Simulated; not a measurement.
Starting cell, CaTiO$_{3}$ (cubic perovskite):

```
CELL_PARAMETERS angstrom
      3.84096     0.00000     0.00000
      0.00000     3.84096     0.00000
      0.00000     0.00000     3.84096
ATOMIC_POSITIONS crystal
  Ca 0.00000 0.00000 0.00000
  Ti 0.50000 0.50000 0.50000
  O  0.00000 0.50000 0.50000
  O  0.50000 0.50000 0.00000
  O  0.50000 0.00000 0.50000
```

Two-dimensional scan of atom 5 (O, nearest neighbour Ti at 1.920 Å; its periodic images, 3.8 Å or more away, move with it): u runs along (0.707, 0.707, 0.000), v along (0.000, 0.000, 1.000) (Cartesian). Cell and other atoms are fixed.

Level of theory: PBEsol (plane waves to 420 eV, PAW, scalar-relativistic). k mesh 7×7×7 (Γ-centred), Fermi-Dirac smearing 0.05 eV. E stands for the smeared free energy. Points where atoms come too close for the PAW data are left out (x in tables, blank in figures). CaTiO3 is run without spin polarisation. CaTiO3 was relaxed with its symmetry unable to fall. This is a high-temperature form of CaTiO3. ΔE is measured from the undisplaced structure. Axes are in Å.

### Question
Predict the ΔE (meV/cell) at all points of the grid u = -0.630, -0.315, 0.000, 0.315, 0.630 by v = -0.630, -0.315, 0.000, 0.315, 0.630.

### Answer
ΔE (meV/cell), with u across and v down:

```
v \ u   -0.630  -0.315  0.000  0.315  0.630
------  ------  ------  -----  -----  -----
-0.630       x    1216    718   1216      x
-0.315       x     622    144    622      x
0.000        x     496      0    496      x
0.315        x     622    144    622      x
0.630        x    1216    718   1216      x
```

(For displaced atoms, the force is minus the slope of the energy, and its curvature is a force constant, which sets phonon frequencies.)
